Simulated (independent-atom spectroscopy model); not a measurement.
**Angle-resolved photoemission from 10 nm Sc on Al₂O₃**

Simulated: angle-resolved photoelectron peak ratio of a uniform film on a substrate, with effective attenuation lengths from TPP-2M inelastic mean free paths (nominal band gaps) corrected for elastic scattering by the single-scattering albedo, Dirac-Hartree-Slater cross sections, magic-angle geometry in the dipole approximation. Angles are from the surface normal. Film Sc (2.7 g/cm³) on Al₂O₃ (3.95 g/cm³), photon energy 1486.7 eV, peaks Sc 2p3/2 (film) and O 1s (substrate).

Attenuation lengths: 2.47 nm for the film peak in the film, 2.21 nm for the substrate peak in the film and 2.06 nm in the substrate.

The ratio is R = R∞·[1 − exp(−d/(L_f cos θ))]/exp(−d/(L_s cos θ)), with L_f and L_s the first two lengths and R∞ = 0.8789 the ratio of the bulk signals, which holds the third.

```csv
emission angle (°),film/substrate ratio
0,80.5
10,86.4
20,108
30,164
```
